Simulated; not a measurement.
YB:
```xyz
4
Lattice="3.2932 0.0000 0.0000 -1.6466 2.8520 0.0000 0.0000 0.0000 34.0000" Properties=species:S:1:pos:R:3 pbc="T T F"
B      0.0000     1.9013    17.0000
B      1.6466     0.9507    17.0000
Y      0.0000     0.0000    18.8856
Y      0.0000     0.0000    15.1144
```
The layer is periodic in x and y and isolated along z.

Relaxed with r²SCAN+D4. Special points in fractions of this cell's reciprocal vectors: Γ (0.000, 0.000, 0.000); M (0.500, 0.000, 0.000); K (0.333, 0.333, 0.000).

Problem. List the band energies nearest the Fermi level at these points for the unnamed program at the r²SCAN+D4 level (PAW).

Solution. In eV from the Fermi level; about four levels below and three above (degenerate sets whole), none deeper than 8.9 eV; points with the same levels are listed once.

| k | below | above |
|---|---|---|
| Γ | -1.02 -1.02 -0.61 -0.02 | 1.48 2.35 2.35 |
| M | -2.95 -2.41 -2.37 -1.05 | 0.90 1.18 2.75 |
| K | -7.70 -7.70 -4.95 -1.61 -1.61 | 0.69 0.69 0.91 0.91 |

Space group P6/mmm (hexagonal MBene M2B2-type). The layer was typed in or built on a layer type; whether it exists free-standing was not checked. The r²SCAN+D4 relaxation kept the symmetry of its start; its stability against distortions is not shown here. No spin polarisation was allowed. Spin–orbit coupling is left out wherever it is not named.

Potentials: the later of the program's two PAW sets.
